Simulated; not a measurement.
# O: computed property card

O:
```yaml
crystal:
  lattice:
    - [4.38970, 0.00000, 0.00000]
    - [0.00000, 3.48055, 0.00000]
    - [-2.11899, 0.00000, 4.05717]
  atoms:
    - { symbol: O, position: [0.08505, 0.00000, 0.92769] }
    - { symbol: O, position: [0.91495, 0.00000, 0.07231] }
    - { symbol: O, position: [0.58498, 0.50000, 0.42761] }
    - { symbol: O, position: [0.41502, 0.50000, 0.57239] }
```
The run is spin-polarised; directions of the spins, atom by atom: ↑ ↑ ↓ ↓.

Space group C2/m (No. 12), α-O2; conventional cell a = 4.649 Å, b = 3.481 Å, c = 4.390 Å, α = γ = 90.00°, β = 119.23°.

Method: the unnamed program at the r²SCAN level (PAW). Geometry: relaxed at this level of theory. Other levels are named where they apply.

Cell and energy:

```yaml
volume_per_atom: 15.50 Å³
density: 1.71 g/cm³
```

Electronic structure:

```yaml
band_gap: 2.69 eV (indirect)
valence_band_maximum: at Γ
conduction_band_minimum: at E (k = 0.500, 0.500, 0.500 in fractions of the reciprocal vectors)
smallest_direct_gap_on_the_standard_path: 2.73 eV
```

Magnetism:

```yaml
magnetic_order: antiferromagnetic
net_moment: 0.00 μB per atom
```

Symmetry was held in the r²SCAN relaxation, as lowered by the spin order. Magnetic state: antiferromagnetic, chosen from 5 collinear starts compared on coarse meshes (ties went to the first, and starts can fall back to one state), not a proven ground state. Textbook magnetic order: antiferromagnetic. The substance is a gas or liquid at ambient conditions; this is its low-temperature solid. Other orbital occupations within this spin state were not tried. No Hubbard U is applied. A crystal of weakly bound molecules computed without a dispersion correction: the cell and the soft elastic constants depend strongly on that. Point labels and valley counts follow the cell and symmetry of the run, lower than the named group.

Potentials: the later of the program's two PAW sets.
